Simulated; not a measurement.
## HgTe under strain: 201Hg nuclear quadrupole resonance

Cell: an entry of the Crystallography Open Database (COD), relaxed with PBE at fixed cell and then changed (z stretched by 1 %, ions relaxed).

```
CELL_PARAMETERS angstrom
0.00000 3.22350 3.25574
3.22350 0.00000 3.25574
3.22350 3.22350 0.00000
ATOMIC_POSITIONS crystal
Hg 0.00000 0.00000 0.00000
Te 0.25000 0.25000 0.25000
```

Atom numbers follow the list; atoms alike are taken as one site, whose name carries the number of the first.

Computed with an electronic-structure code: DFT, PBE, plane waves and PAW, scalar-relativistic, 420 eV cutoff, Γ-centred 13×13×13 k-points, Fermi–Dirac smearing 0.05 eV.

201Hg: I = 3/2, Q = 387.0 mb (year-2017 value). Static lattice, zero field.

Problem. Predict the zero-field 201Hg lines of each site.

Solution. For I = 3/2 there is one line, ν = (|C_Q|/2)(1 + η²/3)^½.

```
site  atoms  V_zz (10²¹ V/m²)  C_Q (MHz)     η  line frequencies (MHz)
  Hg      1             -0.56      -5.21  0.00                    2.60
```

An axis of threefold or higher order runs through Hg, so V_zz lies along it and η is zero.

The run finds no gap above 0.1 eV (a metal, or nearly one), so the gradients can move by 10 % or more with the k-mesh. Spin–orbit coupling is left out, which by the program's warning shifts gradients at and beside heavy atoms such as Hg by some per cent, and by up to a factor of two. Semilocal functionals make gaps too small and can close them, so the real compound need not be a metal.

The relaxation (1 step) took 20 s of wall time (20 s of CPU time) and 0.66 GiB at its peak, on 1 thread of AMD EPYC 9R14 (Zen 4) (x86_64; 16 cores open to the job, memory cap 3.0 GiB, no GPU), a shared host with a load of 0.5 a core.
